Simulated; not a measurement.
The cell whose phonons are given is a generated cell of Zr: the first start was made by placing the elements on the sites of a structure type, and the end was not matched to a known phase here, so it may be hypothetical. Known forms of Zr include space group No. 194.

Phonons of a relaxed structure of Zr by density-functional perturbation theory (low response-accuracy setting, no LO–TO term) at Γ and zone-boundary points with q components 0 or ½ of the primitive reciprocal vectors. These are PBE (plane waves to 420 eV, PAW, scalar-relativistic) values and carry that method's errors. Γ-centred k-mesh 18×18×18, Fermi–Dirac smearing 0.05 eV. The values are rounded to 5 cm⁻¹; in metals and narrow-gap cells they move by 10 % and more with mesh and smearing.

```
CELL_PARAMETERS angstrom
     -2.77211     2.77211     1.53441
      2.77211    -2.77211     1.53441
      2.77211     2.77211    -1.53441
ATOMIC_POSITIONS crystal
  Zr 0.75000 0.25000 0.50000
  Zr 0.00000 0.00000 0.00000
```

Space group I4₁/amd (No. 141), AFLOW prototype A_tI4_141_a (A5, as in Sn).

Problem. Is this structure dynamically stable at those wavevectors?

Solution. It is dynamically unstable: imaginary modes at Γ (115i cm⁻¹), N (½, 0, 0) (70i cm⁻¹), X (½, ½, 0) (85i cm⁻¹), M (½, ½, ½) (85i cm⁻¹).

Problem. Give the phonon wavenumbers.

Solution. 
```tsv
q	wavenumbers (cm⁻¹; i marks imaginary)
Γ	115i, 0 (×3), 200 (×2)
N (½, 0, 0)	70i, 110, 115, 175, 180, 200
X (½, ½, 0)	85i (×2), 110 (×2), 135 (×2)
M (½, ½, ½)	85i (×2), 70i (×2), 185 (×2)
```

Problem. The atoms are displaced along the most unstable mode at Γ (largest move 0.15 Å) and cell and atoms are relaxed. What results?

Solution. The pattern moves Zr by 1.00 (largest amplitude of each element, relative to the largest of all) and lowers the symmetry to Imma (No. 74) in a cell of 2 atoms. On relaxation it does not go back: it reaches P6/mmm (No. 191), AFLOW prototype A_hP1_191_a (A_f, as in Sn), 0.12 eV/atom below the parent; volume +1.2 %.

Space group P6/mmm (No. 191); a = 3.0165 Å, b = 3.0165 Å, c = 3.0284 Å, α = 90.00°, β = 90.00°, γ = 120.00°

```csv
atom,site,symmetry,x,y,z
Zr,1a,6/mmm,0.0000,0.0000,0.0000
```

No spin polarisation in the result.
